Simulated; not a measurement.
This input for ThPtSi in the BaPtSb-type structure was spoiled on purpose:

```yaml
crystal:
  lattice:
    - [4.262879189596, 1.077347723754e-10, 0.0]
    - [-2.131439594891, 3.6917616714, 0.0]
    - [0.0, 0.0, 3.9319737587]
  atoms:
    - { symbol: Th, position: [0.0, 0.0, 0.0] }
    - { symbol: Pt, position: [0.6666666666667, 0.3333333333333, 0.5] }
    - { symbol: Si, position: [0.3333333333333, 0.6666666666667, 0.5] }
basis:
  ecutwfc: 420
  ecutrho_ratio: 4
kpoints:
  mp_grid: { grid: [8, 8, 8] }
hamiltonian:
  xc: pbesol
  pseudopotentials: { kind: nc }
scf:
  occupations: { method: gaussian, width: 0.05 }
  max_iter: 100
output:
  forces: true
  stress: true
magnetization:
  spin_polarized: true
  spin_orbit: true
```

Launched as:
```sh
dft run input.yaml --threads 4 --pin off --max-ram 4096MiB --backend cpu --events-out ev --progress --plain --runs-dir out
```

Q: What is wrong with it?

A: Spin-orbit coupling on scalar files. Against the sound input: magnetization: {"spin_polarized": true, "spin_orbit": true}; hamiltonian.pseudopotentials: {"kind": "nc"} (the cap on iterations is only a precaution).

What the program printed:

```
Error: 2 input errors — fix all and re-run
  1. inconsistent input (magnetization.spin_orbit, magnetization.noncollinear): true requires noncollinear: true — spin–orbit coupling acts on 2-spinor wavefunctions; set both flags
  2. inconsistent input (magnetization.spin_orbit, hamiltonian.pseudopotentials.kind): true requires a fully-relativistic hamiltonian.pseudopotentials.kind (nc_fr or paw_fr), or kind: all_electron without datasets and paw, which then solves Dirac's equation on LAPW. paw_fr resolves this project's PAW files (source: dft) by j as it reads them
```

The input was refused before any iteration. Cost: 0.04 s on 4 threads of Arm Neoverse N1, on a shared host, peak memory 0.039 GiB. The run before the change (PBEsol, 420 eV, 8×8×8 mesh) gave:

| run | P (GPa) | gap on the mesh (eV) | cell moment (μB) | largest force component (eV/Å) |
| --- | --- | --- | --- | --- |
| sound | 0.0 | metal | – | 0.000 |

The cell came from substitution into a structure type; whether the compound takes it is for experiment to say.
